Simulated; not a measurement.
Consider the following.

TiH8N2F6:
```cif
data_H8F6N2Ti
_chemical_formula_sum 'Ti1 H8 N2 F6'
_space_group_name_H-M_alt 'P 1'
_space_group_IT_number 1
_cell_length_a 5.77824
_cell_length_b 5.77824
_cell_length_c 4.49062
_cell_angle_alpha 90.000
_cell_angle_beta 90.000
_cell_angle_gamma 120.000
loop_
_space_group_symop_operation_xyz
  'x, y, z'
loop_
_atom_site_label
_atom_site_type_symbol
_atom_site_fract_x
_atom_site_fract_y
_atom_site_fract_z
_atom_site_occupancy
Ti1 Ti 0.00000 0.00000 0.00000 1
H1 H 0.33333 0.66667 0.07155 1
H2 H 0.66667 0.33333 0.92845 1
H3 H 0.23626 0.47252 0.38425 1
H4 H 0.76374 0.52748 0.61575 1
H5 H 0.52748 0.76374 0.38425 1
H6 H 0.47252 0.23626 0.61575 1
H7 H 0.23626 0.76374 0.38425 1
H8 H 0.76374 0.23626 0.61575 1
N1 N 0.33333 0.66667 0.30218 1
N2 N 0.66667 0.33333 0.69782 1
F1 F 0.15282 0.84718 0.76569 1
F2 F 0.84718 0.15282 0.23431 1
F3 F 0.15282 0.30564 0.76569 1
F4 F 0.84718 0.69436 0.23431 1
F5 F 0.69436 0.84718 0.76569 1
F6 F 0.30564 0.15282 0.23431 1
```

This is the LDA-relaxed structure.

Question: All from the unnamed program at the LDA level (PAW), unless another level is named. Predict the Born charges (a third of the trace).

Answer: Ti +4.38, H +0.44 to +0.54, N -0.67, F -1.20 e.

Question: Next, the electronic dielectric constant ε∞ (DFPT)?

Answer: 2.56 (xx = yy), 2.58 (zz).

Space group P-3m1. The workflow started from a Materials Project entry (that database holds measured and hypothetical structures alike); the Crystallography Open Database files this formula in space group No. 164, but the cells were not matched. Whether it is the stable phase at ambient conditions was not checked. Symmetry was held in the LDA relaxation. At this level the phase is dynamically unstable (imaginary phonons). No spin polarisation was allowed. The crystal is a hydrogen-bonded salt of ammonium and hexafluorotitanate ions, computed without a dispersion correction.

Potentials: the later of the program's two PAW sets.
